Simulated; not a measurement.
Input:

NaPrSe2:
```xyz
4
Lattice="2.1406 1.2358 6.9421 -2.1406 1.2358 6.9421 0.0000 -2.4717 6.9421" Properties=species:S:1:pos:R:3 pbc="T T T"
Na     0.0000     0.0000    10.4131
Pr     0.0000     0.0000     0.0000
Se     0.0000     0.0000    15.5309
Se     0.0000     0.0000     5.2953
```
The run started spin-polarised and ended ferromagnetic, with 2.0 μB per cell.

This is the r²SCAN-relaxed structure. Tensor components refer to the Cartesian frame of this cell.

Question: All from r²SCAN (plane waves, PAW), unless another level is named. Give the weight of the valence-edge state by species (Voronoi cells).

Answer: Pr 65 %, Se 34 %.

Question: And the weight of the conduction-edge state by species (Voronoi cells)?

Answer: Pr 97 %, Se 2 %.

Space group R-3m. The first step of the workflow began from a Materials Project structure, measured or hypothetical; the Crystallography Open Database copy checked does not list it. With Na and Pr taken as one species the cell has the higher symmetry Fm-3m, so it may be an ordered model of a mixed-site phase. Its standing as an ambient phase is unchecked. The cell was relaxed with r²SCAN under the symmetry of its start; whether a distortion lowers the energy is not shown. Magnetic state: ferromagnetic, the only order run, not a proven ground state. The cell computed holds one magnetic atom, so no antiferromagnetic order was within reach. Caveat: open 4f shells can settle in a state that is not the lowest. Other orbital occupations within this spin state were not tried. No Hubbard U is applied. Scalar-relativistic: spin–orbit coupling is off unless named, which matters more the heavier the elements.

Potentials: the later of the program's two PAW sets.
